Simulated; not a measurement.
## Property card for two-dimensional W

W:
```xyz
2
Lattice="3.0913 0.0000 0.0000 -1.5456 2.6771 0.0000 0.0000 0.0000 30.0000" Properties=species:S:1:pos:R:3 pbc="T T F"
W      0.0000     1.7848    14.1508
W      1.5456     0.8924    15.8492
```
Free-standing layer in the xy plane with vacuum along z and no interaction between images.

Method: PBE in a plane-wave PAW code. Lattice and atoms are relaxed at this level; other levels are named.

**Structure**

```yaml
In-plane lattice: a = 3.091 Å
distance_between_the_outermost_nuclei: 1.70 Å
```

**Electronic structure**

```yaml
electronic_character: metallic
work_function: 4.08 eV
Gap with spin–orbit coupling: none
```

**Phonons**

```yaml
highest_zone_centre_frequency: 30.6 meV
Dynamical stability at Γ: no clearly imaginary mode
```

Space group P-3m1 (buckled honeycomb). The layer was typed in or built on a layer type; whether it exists free-standing was not checked. Symmetry was held in the PBE relaxation. The workflow began spin-polarised and lost its moments. As this level gives no gap, phonon frequencies hold no LO–TO term and depend on the k-mesh and smearing (Fermi–Dirac, 0.1 eV here). Scalar-relativistic: spin–orbit coupling is off unless named, which matters more the heavier the elements.

Potentials: the later of the program's two PAW sets.
